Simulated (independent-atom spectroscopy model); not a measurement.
## GdGe₄Rh₆: ion backscattering

Material: GdGe₄Rh₆, density 10.403 g/cm³ (from a DFT-relaxed cell). Simulated ion backscattering from a thin film (Rutherford cross sections with L'Ecuyer screening, mean atomic weights, no energy loss or resonances); ideal resolution, and atoms about as light as the ion give no peak.

Input settings:

```yaml
task: "rbs"
elements: ["Gd", "Ge", "Rh"]
counts: [1, 4, 6]
density: 10.403   # g/cm^3
ion: "Li"
ion_energy: 3.0   # MeV
scattering_angle: 170   # deg
```

Conditions: 3 MeV ⁷Li ions, scattering angle 170°.

| energy (keV) | assignment | relative intensity | kinematic factor | cross section (b/sr) |
| --- | --- | --- | --- | --- |
| 2042 | Ge | 33.5 | 0.6807 | 1.32 |
| 2288 | Rh | 100.0 | 0.7626 | 2.62 |
| 2513 | Gd | 33.7 | 0.8376 | 5.30 |
